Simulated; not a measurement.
## Is this Co₂W₃ stable against decomposition?

Method: DFT PBE, scalar-relativistic, plane waves, PAW. All cells share a 420 eV cutoff and Γ-centred k meshes spaced at most about 0.3 Å⁻¹ (about 0.25 or finer for metals, 2π included). Spin is collinear.

Energies over the elements count from the elements' standard structures at the same level, with no fitted energy shifts.

These are static total energies at zero pressure. Spin–orbit coupling, which can matter for W, is left out. The magnetic state reached may not be the lowest.

The competitors are the elements and 2 reference phases of this chemical system (from databases or known types: Co3W, CoW), relaxed at the same level; some compounds that the Crystallography Open Database lists (Co7W6) aren't among them, so the margin is a lower bound.

The candidate was reached from: Co and W ordered on bcc sites.

Space group Fmmm (No. 69). a = 3.300 Å, b = 4.215 Å, c = 20.309 Å, α = 90.00°, β = 90.00°, γ = 90.00°
```csv
atom,site,symmetry,x,y,z
Co,8i,mm2,0.5000,0.0000,0.2088
W,8i,mm2,0.5000,0.0000,0.3873
W,4b,mmm,0.5000,0.0000,0.0000
```

The lowest competing mixture at this composition:

```tsv
phase	space group	source	share of atoms	ΔE_f (eV/atom)
W	-	element	0.4667	0.000
Co3W	P6_3/mmc (No. 194)	COD	0.5333	-0.090
```

**Question.** What are the hull's energy here, the candidate's formation energy and its margin?

**Answer.** The hull lies at -0.048 eV/atom, the weighted sum of the last column. The candidate has 0.156 eV/atom, which is at least 0.20 eV/atom above it. The candidate matches no cell in the subsets of the Crystallography Open Database and the Materials Project at hand. The margin is far too high for a likely synthesis. It carries parallel moments up to 1.3 μB.
